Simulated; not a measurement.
BaO:
Space group Fm-3m (No. 225); a = 5.5438 Å, b = 5.5438 Å, c = 5.5438 Å, α = 90.00°, β = 90.00°, γ = 90.00°

| atom | site | symmetry | x | y | z |
|---|---|---|---|---|---|
| Ba | 4a | m-3m | 0.0000 | 0.0000 | 0.0000 |
| O | 4b | m-3m | 0.5000 | 0.5000 | 0.5000 |
(The calculation used a cell of 2 atoms; values per cell refer to that cell.)

Relaxed with r²SCAN.

Decompose the optical modes at the zone centre into irreducible representations, and say which are infrared and Raman allowed.

Point group m-3m: Γ_opt = T1u. Infrared: T1u. Raman: none.

Assign frequencies (DFPT, plane-wave PAW r²SCAN; without the LO–TO term).

T1u 104 cm⁻¹.

The cell was relaxed with r²SCAN under the symmetry of its start; phonons on a q-mesh show no instability. Scalar-relativistic: spin–orbit coupling is off unless named, which matters more the heavier the elements.

Potentials: the later of the program's two PAW sets.
